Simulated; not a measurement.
## CuSn: zone-centre modes

Computed with DFT PBEsol, scalar-relativistic, plane waves, PAW. Cutoff 420 eV, Γ-centred 12×12×6 k-points, Gaussian smearing of 0.15 eV. No spin polarisation.

Zero of the scan (relaxed at this level; it needn't be the usual structure):

```yaml
crystal:
  lattice:
    - [4.11998, 0.00000, 0.00000]
    - [-2.05999, 3.56801, 0.00000]
    - [0.00000, 0.00000, 9.94901]
  atoms:
    - { symbol: Cu, position: [0.00000, 0.00000, 0.00000] }
    - { symbol: Cu, position: [0.00000, 0.00000, 0.50000] }
    - { symbol: Cu, position: [0.00000, 0.00000, 0.25000] }
    - { symbol: Cu, position: [0.00000, 0.00000, 0.75000] }
    - { symbol: Sn, position: [0.33333, 0.66667, 0.12500] }
    - { symbol: Sn, position: [0.33333, 0.66667, 0.62500] }
    - { symbol: Sn, position: [0.66667, 0.33333, 0.37500] }
    - { symbol: Sn, position: [0.66667, 0.33333, 0.87500] }
```

Harmonic modes by finite displacements of 0.02 Å, without the LO–TO term. The cell doubles the primitive one, so its zone centre also holds the primitive cell's point q = (0, 0, 1/2).

Task: At this geometry, is the structure stable against these modes?

Result: Yes: no mode is imaginary beyond 10 cm⁻¹, and only the three translations lie near zero.

Task: List the wavenumbers in cm⁻¹.

Result: 0, 0, 0, 71, 71, 71, 71, 107, 107, 117, 117, 117, 130, 130, 132, 167, 167, 167, 167, 186, 186, 186, 186, 237.

Cost: 1 run of about 5.9 core-minutes, on Intel Xeon 6975P-C (Granite Rapids) (shared hosts).